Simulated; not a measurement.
Input:

Input:
```yaml
crystal:
  lattice:
    - [4.6843196419, 0.0, 0.0]
    - [0.0, 9.1083952776, 0.0]
    - [0.0, 0.0, 14.7761933926]
  atoms:
    - { symbol: S, position: [0.0061069202, 0.318723239, 0.8867533577] }
    - { symbol: S, position: [0.9938930798, 0.681276761, 0.1132466423] }
    - { symbol: S, position: [0.9938930798, 0.681276761, 0.8867533577] }
    - { symbol: S, position: [0.0061069202, 0.318723239, 0.1132466423] }
    - { symbol: S, position: [0.5061069202, 0.181276761, 0.6132466423] }
    - { symbol: S, position: [0.4938930798, 0.818723239, 0.3867533577] }
    - { symbol: S, position: [0.4938930798, 0.818723239, 0.6132466423] }
    - { symbol: S, position: [0.5061069202, 0.181276761, 0.3867533577] }
    - { symbol: S, position: [0.5, 0.5, 0.2736467703] }
    - { symbol: S, position: [0.5, 0.5, 0.7263532297] }
    - { symbol: S, position: [0.0, 0.0, 0.2263532297] }
    - { symbol: S, position: [0.0, 0.0, 0.7736467703] }
    - { symbol: S, position: [0.2350273678, 0.7264939507, 0.0] }
    - { symbol: S, position: [0.7649726322, 0.2735060493, 0.0] }
    - { symbol: S, position: [0.7350273678, 0.7735060493, 0.5] }
    - { symbol: S, position: [0.2649726322, 0.2264939507, 0.5] }
    - { symbol: S, position: [0.7599897106, 0.8667711406, 0.8568940203] }
    - { symbol: S, position: [0.2400102894, 0.1332288594, 0.1431059797] }
    - { symbol: S, position: [0.2400102894, 0.1332288594, 0.8568940203] }
    - { symbol: S, position: [0.7599897106, 0.8667711406, 0.1431059797] }
    - { symbol: S, position: [0.2599897106, 0.6332288594, 0.6431059797] }
    - { symbol: S, position: [0.7400102894, 0.3667711406, 0.3568940203] }
    - { symbol: S, position: [0.7400102894, 0.3667711406, 0.6431059797] }
    - { symbol: S, position: [0.2599897106, 0.6332288594, 0.3568940203] }
kpoints:
  mp_grid: { grid: [6, 3, 2] }
  band_path:
    path:
      - [[0.0, 0.0, 0.0], [0.5, 0.0, 0.0], [0.5, 0.5, 0.0], [0.0, 0.5, 0.0], [0.0, 0.0, 0.0], [0.0, 0.0, 0.5], [0.5, 0.0, 0.5], [0.5, 0.5, 0.5], [0.0, 0.5, 0.5], [0.0, 0.0, 0.5]]  # Γ-X-S-Y-Γ-Z-U-R-T-Z
      - [[0.5, 0.0, 0.0], [0.5, 0.0, 0.5]]  # X-U
      - [[0.0, 0.5, 0.0], [0.0, 0.5, 0.5]]  # Y-T
      - [[0.5, 0.5, 0.0], [0.5, 0.5, 0.5]]  # S-R
      - [VBM, CBM]
    npoints: 5
basis: { xc_grid: 2 }
hamiltonian:
  xc: pbesol
  pseudopotentials: { kind: paw }
scf:
  n_extra_bands: 40
  convergence: { dr2_threshold: 0.0000000001 }
  occupations: { method: fixed }
checkpoint: { write: static.run }
output:
  forces: true
  stress: true
  eigenvalues: true
  cutoff_correction: 700 eV
  dos:
    e_range: [-15.0, 12.0]
    de: 0.05
    nscf_kmesh: { grid: [9, 5, 3] }
    projected: { site_lists: { cell: [S] } }
```

Output (shortened):

```
Pseudopotential: S, paw, valence charge 6
Functional definition: PBEsol
Crystal: 24 atoms, lattice volume = 630.450 Å³
Basis set: ecut = 420 eV, 12277 PW (Γ), exchange–correlation on 64×128×200 points (8 copies of the dense FFT grid, shifted against one another)
Bands: 112, of which v1, the nominal top of the filled ones, is band 72 counted from 1 (71 counted from 0)
Symmetry: 8 space group operations
Space group: Pnnm (ITA 58), of the structure as read, at distance tolerance 8.6e-5 Å
k-points: 16 of 36
SCF iter   1: F=—  HF=-21237.112915 eV  |F-HF|=—  |Δ(HF+E_count)|=         —  Δρ=3.60e-3  dr2=1.08e-1  ethr=1.77e-3  ⟨swp⟩=5.0  Hψ=6759  notcnv=0  defer=543
preconditioner: auto → Resta (q_TF=auto, 2.133 Å⁻¹)
SCF iter   2: F=—  HF=-21237.095785 eV  |F-HF|=—  |Δ(HF+E_count)|=   1.71e-2  Δρ=1.85e-3  dr2=2.35e-2  ethr=7.53e-5  ⟨swp⟩=2.8  Hψ=2610  notcnv=0  defer=607
SCF iter   3: F=—  HF=-21237.097698 eV  |F-HF|=—  |Δ(HF+E_count)|=   1.91e-3  Δρ=4.66e-4  dr2=2.89e-3  ethr=1.64e-5  ⟨swp⟩=2.9  Hψ=2396  notcnv=0  defer=608
SCF iter   4: F=—  HF=-21237.098046 eV  |F-HF|=—  |Δ(HF+E_count)|=   3.49e-4  Δρ=1.60e-4  dr2=1.64e-4  ethr=2.01e-6  ⟨swp⟩=2.0  Hψ=2031  notcnv=0  defer=608
SCF iter   5: F=—  HF=-21237.098362 eV  |F-HF|=—  |Δ(HF+E_count)|=   3.15e-4  Δρ=2.95e-5  dr2=7.06e-6  ethr=1.14e-7  ⟨swp⟩=2.0  Hψ=2242  notcnv=0  defer=529
SCF iter   6: F=—  HF=-21237.097938 eV  |F-HF|=—  |Δ(HF+E_count)|=   4.24e-4  Δρ=1.01e-5  dr2=1.35e-6  ethr=4.90e-9  ⟨swp⟩=2.0  Hψ=2146  notcnv=0  defer=529
SCF iter   7: F=—  HF=-21237.097940 eV  |F-HF|=—  |Δ(HF+E_count)|=   2.25e-6  Δρ=4.78e-6  dr2=3.59e-7  ethr=9.39e-10  ⟨swp⟩=2.0  Hψ=2077  notcnv=0  defer=529
SCF iter   8: F=—  HF=-21237.097940 eV  |F-HF|=—  |Δ(HF+E_count)|=   1.47e-7  Δρ=1.73e-6  dr2=4.55e-8  ethr=2.49e-10  ⟨swp⟩=2.0  Hψ=2035  notcnv=0  defer=529
SCF iter  11: F=-21237.097940 eV  HF=-21237.097940 eV  |F-HF|=1.46e-11  |Δ(HF+E_count)|=  1.09e-10  Δρ=5.64e-8  dr2=3.53e-11  ethr=1.00e-12  ⟨swp⟩=16.3  Hψ=12250  notcnv=0
SCF 1 converged in 11 iterations: F = -21237.097940 eV  dr2 = 3.53e-11
NSCF: frozen V_eff on 64 k-points
NSCF: frozen V_eff on 64 k-points
NSCF: frozen V_eff on 64 k-points
NSCF: frozen V_eff on 64 k-points
NSCF: frozen V_eff on 26 k-points
NSCF: frozen V_eff on 26 k-points
NSCF: frozen V_eff on 18 k-points
NSCF: frozen V_eff on 18 k-points
NSCF: frozen V_eff on 7 k-points
NSCF: frozen V_eff on 70 k-points
NSCF: frozen V_eff on 30 k-points
SCF converged after 11 iterations
Free energy (F): -21237.097940 eV
Harris-Foulkes:  -21237.097940 eV  (|F-HF|=1.46e-11)
Internal energy: -21237.097940 eV  (E = F + TS)
E sigma→0 (E₀):  -21237.097940 eV
Estimated correction to a cutoff of 700 eV: -0.009822 eV
Fermi energy:    2.566269 eV
--- Per-component energies (eV) ---
  E_band       = -514.130702
  E_kinetic    = 2540.141345
  E_local      = -4433.461343  (includes V_loc(G=0)·N_el)
  E_nonlocal   = 699.780837
  E_hartree    = 1436.351798
  E_xc         = -2288.995016
  E_vxc        = -2072.287715  (∫ρ·V_xc dr)
  E_paw        = -14019.738657  (= ΣΔE_a)
  E_vpaw       = -121.007439  (= ΣTr[D̂ρ^β])
  E_aug_tail   = 0.000038  (compensation charges beyond the density's cutoff)
  E_ewald      = -5172.663724
  E_core_change = 1.486783  (= ΣΔE_core)
  E_smearing   =  0.000000  (= −TS)
  E_closure    =  0.000000  (closes the sum)
  Σ components = -21237.097940   (vs F -21237.097940, Δ=0.00e0)
  [band-id]    e_kinetic+e_local+e_nonlocal+2·e_hartree+e_vxc+e_vpaw+e_augmentation_tail = -514.130682   (vs E_band -514.130702, Δ=1.97e-5)
--- Forces (eV/Å), atoms counted from 1 ---
  atom   1  S     -0.00074129    -0.00102990    -0.00110886
  atom   2  S      0.00074129     0.00102990     0.00110886
  atom   3  S      0.00074129     0.00102990    -0.00110886
  atom   4  S     -0.00074129    -0.00102990     0.00110886
  atom   5  S     -0.00074129     0.00102990     0.00110886
  atom   6  S      0.00074129    -0.00102990    -0.00110886
  atom   7  S      0.00074129    -0.00102990     0.00110886
  atom   8  S     -0.00074129     0.00102990    -0.00110886
  atom   9  S      0.00000000     0.00000000    -0.00055298
  atom  10  S      0.00000000     0.00000000     0.00055298
  atom  11  S      0.00000000     0.00000000     0.00055298
  atom  12  S      0.00000000     0.00000000    -0.00055298
  atom  13  S      0.00103091    -0.00224503     0.00000000
  atom  14  S     -0.00103091     0.00224503     0.00000000
  atom  15  S      0.00103091     0.00224503     0.00000000
  atom  16  S     -0.00103091    -0.00224503     0.00000000
  atom  17  S     -0.00131375    -0.00039494     0.00046134
  atom  18  S      0.00131375     0.00039494    -0.00046134
  atom  19  S      0.00131375     0.00039494     0.00046134
  atom  20  S     -0.00131375    -0.00039494    -0.00046134
  atom  21  S     -0.00131375     0.00039494    -0.00046134
  atom  22  S      0.00131375    -0.00039494     0.00046134
  atom  23  S      0.00131375    -0.00039494    -0.00046134
  atom  24  S     -0.00131375     0.00039494     0.00046134
  max |Σ_I F_I| component: 3.04e-18 eV/Å
--- Stress (GPa, compression-positive) ---
        0.001194       0.000000       0.000000
        0.000000      -0.002971       0.000000
        0.000000       0.000000       0.007067
  P = ⅓ Tr σ = 0.0018 GPa (0.018 kbar)
--- Band table (eV; the first three rows and the last of 16) ---
  k-point 0: bands = ["-13.7210", "-13.6234", "-13.3272", "-13.2295", "-13.2040", "-13.1984", "-12.2295", "-12.1705", "-12.1671", "-12.0893", "-10.7832", "-10.5913", "-10.4840", "-10.4416", "-8.7152", "-8.6005", "-8.5647", "-8.5227", "-6.8976", "-6.8053", …
  k-point 1: bands = ["-13.6794", "-13.6794", "-13.2582", "-13.2582", "-13.2143", "-13.2143", "-12.2020", "-12.2020", "-12.1283", "-12.1283", "-10.6879", "-10.6879", "-10.4622", "-10.4622", "-8.6376", "-8.6376", "-8.5627", "-8.5627", "-6.8585", "-6.8585", …
  k-point 2: bands = ["-13.6726", "-13.6158", "-13.2903", "-13.2820", "-13.2566", "-13.2272", "-12.1873", "-12.1735", "-12.1461", "-12.1456", "-10.6585", "-10.5587", "-10.4858", "-10.4642", "-8.6929", "-8.6715", "-8.6471", "-8.5946", "-6.8454", "-6.7914", …
  k-point 15: bands = ["-13.5162", "-13.5162", "-13.1703", "-13.1703", "-13.1511", "-13.1511", "-12.1413", "-12.1413", "-12.1246", "-12.1246", "-10.7132", "-10.7132", "-10.5553", "-10.5553", "-8.8887", "-8.8887", "-8.8476", "-8.8476", "-6.9560", "-6.9560", …
```

Cost: around 17 core-minutes (rough) on shared cores.

The workflow started from a Materials Project entry (that database holds measured and hypothetical structures alike); the Crystallography Open Database files this formula in space group No. 58, but the cells were not matched. It is not the phase usual at ambient conditions (space group No. 70). Symmetry was held in the PBEsol relaxation; whether a distortion lowers the energy is not shown. A crystal of weakly bound molecules computed without a dispersion correction: the cell and the soft elastic constants depend strongly on that.

Potentials: the later of the program's two PAW sets.

The program is a plane-wave DFT code.
